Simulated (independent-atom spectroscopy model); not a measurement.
Simulated primary fluorescence of a thick homogeneous sample (Sherman equation, xraylib cascade cross sections); no secondary enhancement or detector response. Only a fixed set of main lines is modelled (Kα, Kβ; from Sc Lℓ, Lη, Lα, Lβ1-4,6,15, Lγ1-3; from Gd Mα and Mβ, which are rough), and Siegbahn partners within 80 eV are merged at their weighted mean. Lines under 1 keV or 0.3 % are left out. Conditions: 12 keV photons, incidence 30°, take-off 60° from the surface.

Task: Every element of the compound shows at least one peak. Which elements are present, and in what ratio?

| energy (keV) | relative intensity |
| --- | --- |
| 4.649 | 3.3 |
| 5.042 | 2.1 |
| 5.062 | 0.35 |
| 5.143 | 0.56 |
| 5.384 | 0.66 |
| 5.792 | 0.32 |
| 8.041 | 100.0 |
| 8.905 | 14.7 |

Result: LaCu₅. Assignments: 4.649 La Lα1,2, 5.042 La Lβ1, 5.062 La Lβ4, 5.143 La Lβ3, 5.384 La Lβ2,15, 5.792 La Lγ1, 8.041 Cu Kα1,2, 8.905 Cu Kβ1,3. In a thick sample the intensity ratios also depend on absorption in the matrix, so the composition follows only by matching a full calculation.
